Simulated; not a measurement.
Fe3GeTe2:
```yaml
crystal:
  lattice:
    - [4.05309, 0.00000, 0.00000]
    - [-2.02655, 3.51008, 0.00000]
    - [0.00000, 0.00000, 37.00000]
  atoms:
    - { symbol: Fe, position: [0.00000, 0.00000, 0.53334] }
    - { symbol: Fe, position: [0.00000, 0.00000, 0.46666] }
    - { symbol: Fe, position: [0.33333, 0.66667, 0.50000] }
    - { symbol: Ge, position: [0.66667, 0.33333, 0.50000] }
    - { symbol: Te, position: [0.33333, 0.66667, 0.56964] }
    - { symbol: Te, position: [0.33333, 0.66667, 0.43036] }
```
The run is spin-polarised; directions of the spins, atom by atom: ↑ ↑ ↑ 0 0 0.
Free-standing layer in the xy plane with vacuum along z and no interaction between images.

Relaxed with PBE.

All from PBE (plane waves, PAW), unless another level is named. Give the electronic character.

metallic.

Give the work function.

4.16 eV.

Space group P-6m2 (Fe3GeTe2-type). The layer was typed in or built on a layer type; whether it exists free-standing was not checked. The cell was relaxed with PBE under the symmetry of its start; whether a distortion lowers the energy is not shown. The final state is ferromagnetic, which is not a proven ground state. No Hubbard U is applied. Scalar-relativistic: spin–orbit coupling is off unless named, which matters more the heavier the elements.

Potentials: the later of the program's two PAW sets.
